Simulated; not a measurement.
A starting guess for ZrS2:

```
CELL_PARAMETERS angstrom
      5.06463     0.00000     0.00000
      0.00000     6.18134     0.00000
      0.00000     0.00000     3.85881
ATOMIC_POSITIONS crystal
  Zr 0.00000 0.00000 0.00000
  Zr 0.50000 0.50000 0.50000
  S  0.20040 0.37870 0.00000
  S  0.70040 0.12130 0.50000
  S  0.29960 0.87870 0.50000
  S  0.79960 0.62130 0.00000
```

Task: What pressure and largest force component does the unnamed program at the PBEsol level (PAW) find here?

Result: 2.1 GPa and 1.12 eV/Å.

Task: Cell and atoms are relaxed under the start's symmetry. What changes?

Result: The volume grows by 8.6 % and the energy changes by -190 meV/atom; space group Pnnm. Structure at the end of this first relaxation, on a coarse k-mesh:
```
CELL_PARAMETERS angstrom
      5.69875     0.00000     0.00000
      0.00000     6.28947     0.00000
      0.00000     0.00000     3.65893
ATOMIC_POSITIONS crystal
  Zr 0.00000 0.00000 0.00000
  Zr 0.50000 0.50000 0.50000
  S  0.25173 0.34192 0.00000
  S  0.75173 0.15808 0.50000
  S  0.24827 0.84192 0.50000
  S  0.74827 0.65808 0.00000
```

The cell is a constructed one: a structure type filled with these elements; neither database checked (COD, Materials Project) lists it. Its standing as an ambient phase is unchecked. The PBEsol (later HSE06) relaxation kept the symmetry of its start; whether a distortion lowers the energy is not shown. The run is not spin-polarised.

Potentials: the later of the program's two PAW sets.
